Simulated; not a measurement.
InSb:
```yaml
crystal:
  lattice:
    - [4.67716, 0.00000, 0.00000]
    - [-2.33858, 4.05054, 0.00000]
    - [0.00000, 0.00000, 28.00000]
  atoms:
    - { symbol: In, position: [0.33333, 0.66667, 0.51356] }
    - { symbol: Sb, position: [0.66667, 0.33333, 0.48644] }
```
Free-standing layer in the xy plane with vacuum along z and no interaction between images.

Relaxed with PBE.

**Question.** All from PBE (plane waves, PAW), unless another level is named. Give the electron effective mass, in the valley at Γ.

**Answer.** 0.050 mₑ.

**Question.** And the gap with spin–orbit coupling?

**Answer.** 0.47 eV.

**Question.** And the hole effective mass with spin–orbit coupling, in the valley at Γ?

**Answer.** 0.067 and 0.063 mₑ for the two spin branches of the topmost valence band, which meet at Γ. They are not a heavy and a light hole band, and the small difference between them comes from the spin splitting close to Γ.

**Question.** What about the hole effective mass, in the valley at Γ?

**Answer.** band 1: 0.56 mₑ; band 2: 0.052 mₑ.

**Question.** What about the band gap?

**Answer.** 0.69 eV (direct).

Space group P3m1 (buckled honeycomb). The layer was typed in or built on a layer type; whether it exists free-standing was not checked. The cell was relaxed with PBE under the symmetry of its start; whether a distortion lowers the energy is not shown. Spin–orbit coupling is left out wherever it is not named.

Potentials: the later of the program's two PAW sets.
